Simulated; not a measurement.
ZnSnN2:
```cif
data_N6Sn3Zn3
_chemical_formula_sum 'Zn3 Sn3 N6'
_space_group_name_H-M_alt 'R-3m :H'
_space_group_IT_number 166
_space_group_name_Hall '-R 3 2"'
_cell_length_a 3.16446
_cell_length_b 3.16446
_cell_length_c 15.40631
_cell_angle_alpha 90.000
_cell_angle_beta 90.000
_cell_angle_gamma 120.000
loop_
_atom_site_label
_atom_site_type_symbol
_atom_site_symmetry_multiplicity
_atom_site_Wyckoff_symbol
_atom_site_fract_x
_atom_site_fract_y
_atom_site_fract_z
_atom_site_occupancy
Zn1 Zn 3 a 0.00000 0.00000 0.00000 1
Sn1 Sn 3 b 0.00000 0.00000 0.50000 1
N1 N 6 c 0.00000 0.00000 0.24725 1
```
(The calculation used a cell of 4 atoms; values per cell refer to that cell.)

This is the PBEsol-relaxed structure.

Problem. All from DFT-PBEsol with PAW potentials, unless another level is named. Predict the formation energy from the elements (no fitted shifts).

Solution. 0.19 eV/atom.

Problem. Predict the electron effective mass with spin–orbit coupling.

Solution. 0.23, 0.25, 0.62 mₑ (principal values).

Problem. Next, the conduction-band minimum?

Solution. at F (3 equivalent valleys).

The start of the workflow was typed in or built on a structure type; neither database checked (COD, Materials Project) lists it. Its standing as an ambient phase is unchecked. Symmetry was held in the PBEsol relaxation. At this level the phase is mechanically unstable. Its formation energy is positive at this level, so the cell may be metastable or incomplete. The references are the lowest solids computed at this level, not always the standard phases (solids in place of the gases). Scalar-relativistic: spin–orbit coupling is off unless named, which matters more the heavier the elements.

Potentials: the earlier of the program's two PAW sets. The files were generated under PBE; for other functionals the program regenerates the frozen cores, and for LDA and PBEsol the local potential too.

Edges and masses are those of Kohn–Sham bands, whose gap is no quasiparticle gap.
